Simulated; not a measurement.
A decomposition energy, worked out: Be3Mo2

The calculation used an electronic-structure code, DFT PBE, scalar-relativistic, plane waves, PAW. All cells share a 420 eV cutoff and Γ-centred k meshes spaced at most about 0.3 Å⁻¹ (about 0.25 or finer for metals, 2π included). No spin polarisation.

Formation energies are uncorrected and refer to the elements' standard structures at the same level.

All energies are static (0 K, no zero-point motion).

A trial structure of Be3Mo2 (reached from: ordered superstructure of bcc; relaxed: space group I4/mmm (No. 139), a = 3.084 Å, c = 12.991 Å) has a formation energy of 0.240 eV/atom. At its composition the lowest mixture among the elements and 3 reference phases computed alike (others may be missing) consists of these:

```csv
phase,source,ΔE_f (eV/atom)
Mo (solid),element,0.000
Be2Mo (P6_3/mmc),Materials Project,-0.311
```

Problem. Write the balanced decomposition and find its energy per atom, per formula unit and per mole of formula units.

Solution. Balancing Be and Mo gives 2 Be3Mo2 → Mo + 3 Be2Mo. The left side holds 10 atoms, and the products take 1/10 (Mo) and 9/10 (Be2Mo) of them. The mixture therefore lies at 1/10 × (0.000) + 9/10 × (-0.311) = -0.280 eV/atom. The reaction energy is -0.280 − (0.240) = -0.520 eV/atom. Times 5 atoms that is -2.600 eV per Be3Mo2, and times 96.485 it is -251 kJ per mole of Be3Mo2. Decomposition is downhill, so the trial structure is unstable against this mixture.
